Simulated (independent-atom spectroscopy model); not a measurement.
# Electron backscattering and penetration of Gd₃Al

Material: Gd₃Al, density 7.453 g/cm³ (from a DFT-relaxed cell). Monte Carlo simulation with 6000 electron tracks, free-atom Dirac elastic cross sections and the Joy-Luo stopping power; no straggling, secondaries or channelling.

Beam tilt 60° from the normal.

```tsv
beam (keV)	backscatter coefficient	mean exit energy / beam energy	depth holding 99 % of tracks (nm)	median deposition depth (nm)	radius holding 90 % of exits (nm)
5	0.58	0.79	150	35	83
25	0.61	0.82	1700	450	960
30	0.62	0.83	2300	590	1200
```

Run: 1.6 s of CPU time on 1 thread of Intel(R) Xeon(R) Processor @ 2.60GHz (shared host), peak memory 0.87 GiB.
